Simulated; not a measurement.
One crystal and one scan (frozen-phonon scan) at two levels, r2SCAN (plane waves to 500 eV, PAW, scalar-relativistic) and PBE (plane waves to 420 eV, PAW, scalar-relativistic), each from its own relaxed cell and on its own mesh. The cell shown is that of r2SCAN.

Starting cell, YN (rock salt):

```xyz
4
Lattice="0.0000 4.8957 4.8957 2.4478 0.0000 2.4478 2.4478 2.4478 0.0000" Properties=species:S:1:pos:R:3 pbc="T T T"
N      0.0000     0.0000     0.0000
N      0.0000     2.4478     2.4478
Y      2.4478     2.4478     2.4478
Y      2.4478     4.8957     4.8957
```

The atoms are displaced by Q × the pattern below (from a DFPT mode at L = (0.5, 0.0, 0.0), largest move 1; Q in Å), at fixed cell. (q is in reciprocal vectors of the primitive cell; the cell shown is doubled to hold the pattern.)

```
atom       x       y       z
----  ------  ------  ------
Y3     0.577  -0.577  -0.577
Y4    -0.577   0.577   0.577
```

Atoms not listed stay in place.

YN is run without spin polarisation. YN was relaxed with its symmetry unable to fall. Percentages come from the unrounded values. Both scans cover Q from -0.180 to 0.180 Å.

Results of r2SCAN:

Lattice constant a (Å): 4.896
Energy at Q = 0.180 Å (meV/cell): 1006
Harmonic wavenumber from the curvature (finite differences) (cm⁻¹ (negative: imaginary)): 311
Space group of the distorted cell: R-3m (No. 166), lowered from Fm-3m
Symmetry of the curve: even: the same for both signs
Shape of the curve: a single well with its minimum at or next to zero displacement

Task: Estimate the PBE values.

Result: 
```csv
quantity,PBE,r2SCAN − PBE
Lattice constant a (Å),4.906,-0.010 (-0.2 %)
Energy at Q = 0.180 Å (meV/cell),935,+71 (+7.6 %)
Harmonic wavenumber from the curvature (finite differences) (cm⁻¹ (negative: imaginary)),301,+10 (+3.5 %)
```

r2SCAN gives the higher value for: energy at Q = 0.180 Å; harmonic wavenumber from the curvature. r2SCAN gives the lower value for: lattice constant a. Both give the same space group of the distorted cell: R-3m (No. 166), lowered from Fm-3m. Neither level is exact: the differences show how much the result hangs on the functional.

(A displaced cell: forces are minus the slopes of the energy, force constants its curvatures, and phonons follow from these.)
